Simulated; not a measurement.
GaSe:
```xyz
16
Lattice="3.8157 0.0000 0.0000 -1.9079 3.3045 0.0000 0.0000 0.0000 36.5019" Properties=species:S:1:pos:R:3 pbc="T T T"
Ga     0.0000     2.2030     7.9279
Ga     1.9079     1.1015    26.1789
Ga     0.0000     0.0000    19.5169
Ga     0.0000     0.0000     1.2660
Ga     0.0000     2.2030    10.3969
Ga     1.9079     1.1015    28.6478
Ga     0.0000     0.0000    35.2989
Ga     0.0000     0.0000    17.0479
Se     0.0000     0.0000    25.0072
Se     0.0000     0.0000     6.7562
Se     1.9079     1.1015    34.1272
Se     0.0000     2.2030    15.8763
Se     1.9079     1.1015     2.4376
Se     0.0000     2.2030    20.6886
Se     0.0000     0.0000    11.5686
Se     0.0000     0.0000    29.8195
```

Relaxed with PBE. Special points in fractions of this cell's reciprocal vectors: Γ (0.000, 0.000, 0.000); M (0.500, 0.000, 0.000); K (0.333, 0.333, 0.000); A (0.000, 0.000, 0.500); L (0.500, 0.000, 0.500); H (0.333, 0.333, 0.500).

**Question.** List the band energies nearest the valence-band maximum at these points for plane-wave PAW PBE.

**Answer.** In eV from the valence-band maximum; about four levels below and three above (degenerate sets whole), none deeper than 8.9 eV; points with the same levels are listed once.

```
k                    below                above
-  -----------------------  -------------------
Γ  -0.65 -0.36 -0.36 -0.02       1.34 1.61 1.61
M  -1.56 -1.53 -1.50 -1.47       1.81 1.86 1.92
K  -1.64 -1.63 -1.63 -1.61  2.33 2.33 2.41 2.41
A  -0.57 -0.57 -0.13 -0.13  1.43 1.43 1.76 1.76
L  -1.55 -1.55 -1.48 -1.48  1.83 1.83 1.95 1.95
H  -1.63 -1.63 -1.62 -1.62  2.33 2.33 2.41 2.41
```

Space group P6_3mc. The first step of the workflow began from a Materials Project structure, measured or hypothetical; the Crystallography Open Database files this formula in space group No. 186, but the cells were not matched. It is not the phase usual at ambient conditions (space group No. 194). The PBE relaxation kept the symmetry of its start; whether a distortion lowers the energy is not shown. The volume lies over 15 % above that of the usual cell of this phase: another minimum, or an error of the functional. A crystal of weakly bound layers computed without a dispersion correction: the cell and the soft elastic constants depend strongly on that. Scalar-relativistic: spin–orbit coupling is off unless named, which matters more the heavier the elements.

Potentials: the earlier of the program's two PAW sets.
